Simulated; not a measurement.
ZnGa2O4:
```yaml
crystal:
  lattice:
    - [0.00000, 4.16405, 4.16405]
    - [4.16405, 0.00000, 4.16405]
    - [4.16405, 4.16405, 0.00000]
  atoms:
    - { symbol: Zn, position: [0.00000, 0.00000, 0.00000] }
    - { symbol: Zn, position: [0.25000, 0.25000, 0.25000] }
    - { symbol: Ga, position: [0.62500, 0.62500, 0.12500] }
    - { symbol: Ga, position: [0.62500, 0.12500, 0.62500] }
    - { symbol: Ga, position: [0.62500, 0.62500, 0.62500] }
    - { symbol: Ga, position: [0.12500, 0.62500, 0.62500] }
    - { symbol: O, position: [0.38660, 0.84020, 0.38660] }
    - { symbol: O, position: [0.86340, 0.86340, 0.86340] }
    - { symbol: O, position: [0.84020, 0.38660, 0.38660] }
    - { symbol: O, position: [0.86340, 0.86340, 0.40980] }
    - { symbol: O, position: [0.38660, 0.38660, 0.84020] }
    - { symbol: O, position: [0.40980, 0.86340, 0.86340] }
    - { symbol: O, position: [0.38660, 0.38660, 0.38660] }
    - { symbol: O, position: [0.86340, 0.40980, 0.86340] }
```

Relaxed with r²SCAN.

### Question
Give the Bader charges and basin volumes of the independent atoms, r²SCAN in a plane-wave PAW code.

### Answer


| atom | Bader charge (e) | Bader volume (Å³) |
|---|---|---|
| Zn1 | +1.34 | 10.7 |
| Ga3 | +1.99 | 6.9 |
| O7 | -1.33 | 11.9 |

Space group Fd-3m (spinel). Symmetry was held in the r²SCAN relaxation.

Potentials: the later of the program's two PAW sets.
